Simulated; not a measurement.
A starting guess for HfGe:

```xyz
4
Lattice="-1.8106 1.8106 6.1300 1.8106 -1.8106 6.1300 1.8106 1.8106 -6.1300" Properties=species:S:1:pos:R:3 pbc="T T T"
Hf     0.0000     0.0000     6.1300
Hf     1.8106     0.0000     3.0650
Ge     0.0000     0.0000    11.2301
Ge     0.0000     1.8106     2.0351
```

Task: What pressure and largest force component does plane-wave PAW PBE find here?

Result: 3.5 GPa and 0.17 eV/Å.

Task: Cell and atoms are relaxed under the start's symmetry. What changes?

Result: The volume grows by 3.2 % and the energy changes by -49 meV/atom; space group I4_1md. Structure at the end of this first relaxation, on a coarse k-mesh:
```xyz
4
Lattice="-1.7415 1.7415 6.8404 1.7415 -1.7415 6.8404 1.7415 1.7415 -6.8404" Properties=species:S:1:pos:R:3 pbc="T T T"
Hf     0.0000     0.0000     6.9381
Hf     1.7415     0.0000     3.5179
Ge     0.0000     0.0000    12.4340
Ge     0.0000     1.7415     2.1733
```

The cell is a constructed one: a structure type filled with these elements; neither database checked (COD, Materials Project) lists it. Its standing as an ambient phase is unchecked. The PBE relaxation kept the symmetry of its start; whether a distortion lowers the energy is not shown. The run is not spin-polarised. Spin–orbit coupling is left out wherever it is not named.

Potentials: the earlier of the program's two PAW sets.
